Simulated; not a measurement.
SrO:
```cif
data_O2Sr2
_chemical_formula_sum 'Sr2 O2'
_space_group_name_H-M_alt 'P63/mmc'
_space_group_IT_number 194
_space_group_name_Hall '-P 6c 2c'
_cell_length_a 4.23565
_cell_length_b 4.23565
_cell_length_c 5.10927
_cell_angle_alpha 90.000
_cell_angle_beta 90.000
_cell_angle_gamma 120.000
loop_
_atom_site_label
_atom_site_type_symbol
_atom_site_symmetry_multiplicity
_atom_site_Wyckoff_symbol
_atom_site_fract_x
_atom_site_fract_y
_atom_site_fract_z
_atom_site_occupancy
Sr1 Sr 2 d 0.66667 0.33333 0.25000 1
O1 O 2 c 0.33333 0.66667 0.25000 1
```

Relaxed at zero pressure with plane-wave PAW PBEsol.

Q: The volume is lowered by 3 % and shape and atoms relax at that volume. What pressure results, and how do the axes share the change?

A: 2.5 GPa; a -1.1 %, b -1.1 %, c -0.9 %; the energy rises by 4 meV/atom.

Q: The gap sampled on the k-mesh is 2.61 eV before. And after?

A: 2.71 eV.

Q: Give the new structure.

A: 
Space group P6₃/mmc (No. 194); a = 4.190 Å, b = 4.190 Å, c = 5.064 Å, α = 90.00°, β = 90.00°, γ = 120.00°

```csv
atom,site,symmetry,x,y,z
Sr,2d,-6m2,0.6667,0.3333,0.2500
O,2c,-6m2,0.3333,0.6667,0.2500
```

The phase is kept; no other phase was compared at this pressure.

Space group P6_3/mmc. The workflow started from a Materials Project entry (that database holds measured and hypothetical structures alike); the Crystallography Open Database copy checked does not list it. It is not the phase usual at ambient conditions (space group No. 225). The PBEsol relaxation kept the symmetry of its start; whether a distortion lowers the energy is not shown. Scalar-relativistic: spin–orbit coupling is off unless named, which matters more the heavier the elements.

Potentials: the later of the program's two PAW sets.
